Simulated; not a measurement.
**What a change of settings does to a run on ReSb2**

The cell was built from the fluorite type and relaxed in the same program, and has space group Fm-3m; it needn't be a known or the stable phase.

First run: DFT, PBE, all-electron PAW with datasets made for the crystal, scalar-relativistic.

Command: `dft run input.yaml --threads 1 --pin off --max-ram 3072MiB --backend cpu --events-out ev --progress --plain --runs-dir out` The run took about 19 s on 1 thread of a shared machine.

```yaml
crystal:
  lattice:
    - [0.0, 3.2511082968, 3.2511082968]
    - [3.2511082968, 0.0, 3.2511082968]
    - [3.2511082968, 3.2511082968, 0.0]
  atoms:
    - { symbol: Re, position: [0.0, 0.0, 0.0] }
    - { symbol: Sb, position: [0.25, 0.25, 0.25] }
    - { symbol: Sb, position: [0.75, 0.75, 0.75] }
kpoints:
  mp_grid: { grid: [9, 9, 9] }
  band_path:
    path:
      - [0.0, 0.0, 0.0]
      - [0.5, 0.0, 0.5]
      - [0.625, 0.25, 0.625]
      - [0.375, 0.375, 0.75]
      - [0.0, 0.0, 0.0]
      - [0.5, 0.5, 0.5]
      - [0.5, 0.25, 0.75]
      - [0.5, 0.0, 0.5]
    npoints: 8
scf:
  occupations: { method: fermi_dirac, width: 0.05 }
hamiltonian:
  xc: pbe
  pseudopotentials: { kind: all_electron, datasets: crystal }
output:
  forces: true
  stress: true
  eigenvalues: true
  efg: { contact_densities: true }
```

Result: converged; pressure -0.04 GPa; 11 SCF iterations.

Spin polarisation is left out, and whether a magnetic state lies lower isn't shown here.

Spin–orbit coupling is left out, though it moves levels of the heavy atoms by tenths of an eV or more.

The input is then changed:

```diff
@@ -22,5 +22,6 @@
     npoints: 8
 scf:
-  occupations: { method: fermi_dirac, width: 0.05 }
+  occupations: { method: cold, width: 0.2 }
+  mixing: { preconditioner: ldos }
 hamiltonian:
   xc: pbe
```

Problem. Predict the outcome of the changed run.

Solution. It converged; energy at zero smearing -1.8 meV/atom from the first run; pressure -0.10 GPa; 8 SCF iterations.

The results part of its log:

```
SCF 1 converged in 8 iterations: F = -806887.947637 eV  dr2 = 4.57e-9
  Residual-converged pass: ⟨swp⟩=3.3  Hψ=2291  notcnv=0  max |occ|·‖R‖ = 6.4e-6 eV (tolerance 6.5e-6 eV)  dr2=4.80e-9  dr2_onsite=1.71e-9  max |Δocc| = 1.9e-9
  greatest PAW one-centre occupation: 0.997 electrons in one spin orbital (limit 2), on the Re atom at site 0 (counted from 0), in its partial waves of l = 0
NSCF: frozen V_eff on 57 k-points
SCF converged after 8 iterations
Stability not checked: this state was not tested for a lower state beside it, because cold or Methfessel-Paxton smearing, or corrected tetrahedra, fill the levels in a way that the test cannot read (fill_not_monotonic; see scf.lower_state_search)
Free energy (F): -806887.947637 eV
Harris-Foulkes:  -806887.947637 eV  (|F-HF|=1.16e-9)
Internal energy: -806887.947971 eV  (E = F + TS)
E sigma→0 (E₀):  -806887.947749 eV
Entropy (-TS):   0.000334 eV (0.111 meV/atom)
Past the cutoff: the bands carry plane waves up to 1.75 times it, of which those up to 1.5 times it add -0.000245 eV an atom, each by itself; the spheres take 0.000383 eV an atom off the energy for waves past 1.75 times it
By the cutoff:   a pressure is off by up to 0.007 GPa (1.2 times the spheres' own share and the shells' term, over an atom's volume, and 0.004 GPa: a bound that held against runs at twice the plane waves)
Past the cutoffs: a stress includes 0.0004 GPa for waves and charges beyond them, in addition to the slope of what the spheres take
In the spheres:  the bands' charges fall short by 6.8e-7 e at most (sound up to 1e-3)
Fermi energy:    17.647707 eV
--- Per-component energies (eV) ---
  The terms above E_closure are by the made datasets' own strengths, without shells solved beside the bands.
--- Forces (eV/Å), atoms counted from 1 ---
  atom   1  Re    -0.00000000    -0.00000000    -0.00000000
  atom   2  Sb     0.00000000     0.00000000    -0.00000000
  atom   3  Sb    -0.00000000    -0.00000000     0.00000000
  max |Σ_I F_I| component: 2.67e-18 eV/Å
--- Stress (GPa, compression-positive) ---
       -0.103501       0.000000       0.000000
       -0.000000      -0.103501       0.000000
        0.000000       0.000000      -0.103501
  P = ⅓ Tr σ = -0.1035 GPa (-1.035 kbar)
--- PAW observables at the nuclei: V_zz in 10²¹ V/m², potentials from the cell's mean, atoms counted from 1 ---
  atom   1  Re V_zz =    +0.000000   η = 0.0000   by run symmetry: forbidden
            electrostatic potential = -15131.285375 V   contact ρ = 9538527.743283 e/Å³
  atom   2  Sb V_zz =    -0.000000   η = 0.0000   by run symmetry: forbidden
            electrostatic potential = -8415.075839 V   contact ρ = 1349967.470171 e/Å³
  atom   3  Sb V_zz =    -0.000000   η = 0.0000   by run symmetry: forbidden
            electrostatic potential = -8415.075839 V   contact ρ = 1349967.470171 e/Å³
--- Band table (eV; the first three rows and the last of 35) ---
  k-point 0: bands = ["-61.4709", "-23.4163", "-23.4163", "-23.4163", "-11.3263", "-11.3263", "-11.2741", "-11.2741", "-11.2741", "-11.2233", "-11.2233", "-11.2233", "-11.1636", "-11.1636", "5.1398", "11.9125", "13.2510", "13.2510", "13.2510", "16.7398", "16.7398", "19.6337", "19.6337", "19.6337", "21.4755", "21.4755"]
  k-point 1: bands = ["-61.4709", "-23.4166", "-23.4164", "-23.4164", "-11.3214", "-11.3214", "-11.2743", "-11.2727", "-11.2727", "-11.2248", "-11.2248", "-11.2241", "-11.1685", "-11.1685", "5.2749", "11.1474", "13.3338", "13.3338", "14.1274", "16.5795", "16.5795", "18.6473", "19.4541", "19.4541", "20.5224", "21.2459"]
  k-point 2: bands = ["-61.4708", "-23.4173", "-23.4164", "-23.4164", "-11.3072", "-11.3072", "-11.2733", "-11.2685", "-11.2685", "-11.2292", "-11.2292", "-11.2277", "-11.1828", "-11.1828", "5.6695", "10.0803", "13.5576", "13.5576", "15.4268", "16.2779", "16.2779", "16.9910", "18.7794", "18.7794", "19.9339", "21.4355"]
  k-point 34: bands = ["-61.4708", "-23.4180", "-23.4176", "-23.4167", "-11.2940", "-11.2821", "-11.2730", "-11.2619", "-11.2502", "-11.2478", "-11.2397", "-11.2322", "-11.2084", "-11.1953", "7.9455", "8.3252", "11.7971", "12.5692", "15.0533", "15.4618", "16.2813", "17.0364", "17.8030", "20.0249", "20.5759", "22.0201"]
```
